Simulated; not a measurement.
# Sn2PbSe3 (Cm) at 3 levels of theory

One geometry, relaxed with PBE; plane waves with PAW potentials, scalar-relativistic. No spin polarisation. Gaps are the least over mesh and band path; pressure is positive in compression.

```
Sn Pb Se
1.0
     7.49530   -2.13961    0.01034
     7.49530    2.13961    0.01034
    -7.05433    0.00000   10.84629
Sn Pb Se
4 2 6
Direct
  0.38876 0.38876 0.01320
  0.71152 0.71152 0.34949
  0.30819 0.30819 0.67920
  0.63658 0.63658 0.00572
  0.05705 0.05705 0.67954
  0.96266 0.96266 0.33685
  0.95282 0.95282 0.81038
  0.28470 0.28470 0.13678
  0.61933 0.61933 0.48216
  0.02576 0.02576 0.16554
  0.35394 0.35394 0.49935
  0.69830 0.69830 0.84178
```

```tsv
level	cutoff (eV)	k mesh	gap (eV)	pressure (GPa)
PBE	420	8×8×4	0.79	0.0
```

**Question.** What comes out on the same cell with r2SCAN, PBEsol?

**Answer.**
| level | cutoff (eV) | k mesh | gap (eV) | pressure (GPa) |
| --- | --- | --- | --- | --- |
| r2SCAN | 500 | 8×8×4 | 0.98 | -1.1 |
| PBEsol | 420 | 8×8×4 | 0.74 | -2.7 |

Spin-orbit coupling matters for the bands of heavy elements and is left out. The cell holds layers, chains or molecules and no dispersion correction was added, so their binding is poorly described.

It was reached by relaxing an invented guess, and it needn't be the stable form of this composition.

Wall-clock times with 12 atoms in the input, where recorded: PBE cell relaxation, 3.9 min; PBE single point, 5.4 min; PBEsol single point, 5.6 min; r2SCAN single point, 8.8 min. They ran on 4 threads of Intel Xeon Platinum 8488C (Sapphire Rapids). This isn't a like-for-like benchmark. The hosts were shared, so the times are rough. The program was a development build.
